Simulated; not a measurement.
TePb (rock salt, space group No. 225) under volume change, HSE06 (plane waves, PAW), scaled uniformly.

```json
[
 {"V (Å³/atom)": "31.499", "E − E(relaxed) (meV/atom)": "43.8", "P (GPa)": "4.91", "gap on the k-mesh (eV)": "0.92"},
 {"V (Å³/atom)": "32.538", "E − E(relaxed) (meV/atom)": "18.3", "P (GPa)": "2.99", "gap on the k-mesh (eV)": "1.02"},
 {"V (Å³/atom)": "33.576", "E − E(relaxed) (meV/atom)": "4.3", "P (GPa)": "1.37", "gap on the k-mesh (eV)": "1.10"},
 {"V (Å³/atom)": "34.615", "E − E(relaxed) (meV/atom)": "0.0", "P (GPa)": "0.00", "gap on the k-mesh (eV)": "1.18"},
 {"V (Å³/atom)": "35.653", "E − E(relaxed) (meV/atom)": "3.9", "P (GPa)": "-1.17", "gap on the k-mesh (eV)": "1.25"},
 {"V (Å³/atom)": "36.692", "E − E(relaxed) (meV/atom)": "14.7", "P (GPa)": "-2.16", "gap on the k-mesh (eV)": "1.31"},
 {"V (Å³/atom)": "37.730", "E − E(relaxed) (meV/atom)": "31.5", "P (GPa)": "-3.00", "gap on the k-mesh (eV)": "1.36"}
]
```

Problem. What does a third-order Birch–Murnaghan fit give for V₀, B₀ and B′?

Solution. V₀ = 34.61 Å³/atom, B₀ = 42.2 GPa, B′ = 4.5.

Problem. How does the gap respond to pressure near equilibrium?

Solution. dE_g/d ln V ≈ 2.4 eV, so dE_g/dP = −(dE_g/d ln V)/B₀ ≈ -57 meV/GPa (for the gap sampled on this mesh).

Space group Fm-3m (rock salt). The HSE06 relaxation kept the symmetry of its start. Spin–orbit coupling is left out wherever it is not named.

Potentials: the later of the program's two PAW sets.
